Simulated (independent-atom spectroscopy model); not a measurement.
**Electron backscattering and penetration of BaNaCeSbO₆**

Material: BaNaCeSbO₆, density 5.632 g/cm³ (from a DFT-relaxed cell). Monte Carlo simulation with 6000 electron tracks, free-atom Dirac elastic cross sections and the Joy-Luo stopping power; no straggling, secondaries or channelling.

Beam tilt 60° from the normal.

```
beam (keV)  backscatter coefficient  mean exit energy / beam energy  depth holding 99 % of tracks (nm)  median deposition depth (nm)  radius holding 90 % of exits (nm)
         2                     0.48                            0.73                                 43                           9.6                                 26
         5                     0.51                            0.76                                170                            40                                100
        30                     0.55                            0.80                               3000                           780                               1700
```

Run: 1.0 s of CPU time on 1 thread of Intel(R) Xeon(R) Processor @ 2.60GHz (shared host), peak memory 0.87 GiB.
